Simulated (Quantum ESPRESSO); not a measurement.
```xyz
5
Lattice="3.3906 0.0000 0.0000 -1.6953 2.9364 0.0000 0.0000 0.0000 5.8237" Properties=species:S:1:pos:R:3 pbc="T T T"
Mg     0.0000     0.0000     0.0000
Al     1.6953     0.9788     2.0384
Al     0.0000     1.9576     3.7854
C      0.0000     1.9576     1.5729
C      1.6953     0.9788     4.2508
```
Geometry: a computed entry of the Materials Project; it was not checked against measured cells. It is Mg(AlC)2 in P-3m1; whether this form has been observed was not checked. Stability against distortions was not tested.

A lattice sum over point charges, one formal value an element (Mg +2, Al +3, C -4), with no Sternheimer factor, costs far less than a self-consistent run. Taken along the main axis of each site's self-consistent tensor, it gives:

```csv
site,"V along that axis, point charges (a.u.)"
Mg (atom 1),0.005
"Al (atoms 2, 3)",0.072
"C (atoms 4, 5)",-0.040
```

Problem. How do the values of a PBE PAW density (pw.x of a modified build of Quantum ESPRESSO, JTH datasets) with the all-electron reconstruction of Petrilli and co-workers compare?

Solution. 
```tsv
site	Vzz, PAW (a.u.)	PAW over point charges
Mg	-0.032	-5.8
Al	0.243	3.4
C	0.100	-2.5
```
Along that axis the sign differs on Mg, C.  Cores are frozen. Against all-electron runs on small test molecules, this scheme's |Vzz| missed by −7 % on Al, +9 % on C. Mg had no test against all-electron runs.
